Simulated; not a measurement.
Data:

SnTe:
```cif
data_Sn2Te2
_chemical_formula_sum 'Sn2 Te2'
_space_group_name_H-M_alt 'P42/mmc'
_space_group_IT_number 131
_space_group_name_Hall '-P 4c 2'
_cell_length_a 4.17122
_cell_length_b 4.17122
_cell_length_c 8.81746
_cell_angle_alpha 90.000
_cell_angle_beta 90.000
_cell_angle_gamma 90.000
loop_
_atom_site_label
_atom_site_type_symbol
_atom_site_symmetry_multiplicity
_atom_site_Wyckoff_symbol
_atom_site_fract_x
_atom_site_fract_y
_atom_site_fract_z
_atom_site_occupancy
Sn1 Sn 2 c 0.00000 0.50000 0.00000 1
Te1 Te 2 e 0.00000 0.00000 0.25000 1
```

This is the PBE-relaxed structure.

**Question.** All from the unnamed program at the PBE level (PAW), unless another level is named. Give the electronic character.

**Answer.** metallic (no gap).

**Question.** Next, the density of states at the Fermi level?

**Answer.** 0.63 states/eV per atom (mean over ±0.08 eV).

**Question.** Give the formation energy from the elements (no fitted shifts).

**Answer.** 0.066 eV/atom.

Space group P4_2/mmc. A made-up cell: these elements were put on the sites of a structure type; neither database checked (COD, Materials Project) lists it. It is not the phase usual at ambient conditions (space group No. 225). The cell was relaxed with PBE under the symmetry of its start; its stability against distortions is not shown here. The references are the lowest solids computed at this level, not always the standard phases. Spin–orbit coupling is left out wherever it is not named.

Potentials: the later of the program's two PAW sets.
